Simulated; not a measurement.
ScGeO₃:
```
CELL_PARAMETERS angstrom
      3.61405     0.00000     0.00000
      0.00000     3.61405     0.00000
      0.00000     0.00000     4.98679
ATOMIC_POSITIONS crystal
  Sc 0.50000 0.50000 0.61558
  Ge 0.00000 0.00000 0.22759
  O  0.00000 0.50000 0.42387
  O  0.50000 0.00000 0.42387
  O  0.50000 0.50000 0.99929
```

Relaxed with r²SCAN. Special points in fractions of this cell's reciprocal vectors: Γ (0.000, 0.000, 0.000); X (0.000, 0.500, 0.000); M (0.500, 0.500, 0.000); Z (0.000, 0.000, 0.500); R (0.000, 0.500, 0.500); A (0.500, 0.500, 0.500).

**Question.** List the band energies nearest the Fermi level at these points for r²SCAN in a plane-wave PAW code.

**Answer.** In eV from the Fermi level; about four levels below and three above (degenerate sets whole), none deeper than 8.9 eV; points with the same levels are listed once.

```
k                          below           above
-  -----------------------------  --------------
Γ        -2.31 -1.39 -1.34 -1.34  3.47 4.65 6.10
X        -3.36 -2.56 -1.44 -1.21  0.92 4.55 4.75
M  -1.92 -1.92 -1.71 -1.57 -1.45  3.46 5.25 5.25
Z        -1.86 -1.23 -1.09 -1.09  2.20 4.66 6.58
R        -3.45 -1.98 -1.49 -0.92  0.65 4.37 4.63
A        -1.71 -1.57 -1.57 -1.47  4.95 5.13 5.13
```

Space group P4mm. The start of the workflow was typed in or built on a structure type; neither database checked (COD, Materials Project) lists it. Its standing as an ambient phase is unchecked. Symmetry was held in the r²SCAN relaxation; whether a distortion lowers the energy is not shown. The run is not spin-polarised. With an odd number of electrons in the cell and no spin polarisation, the count alone makes it a metal. Scalar-relativistic: spin–orbit coupling is off unless named, which matters more the heavier the elements.

Potentials: the earlier of the program's two PAW sets. The files were generated under PBE; for other functionals the program regenerates the frozen cores, and for LDA and PBEsol the local potential too.
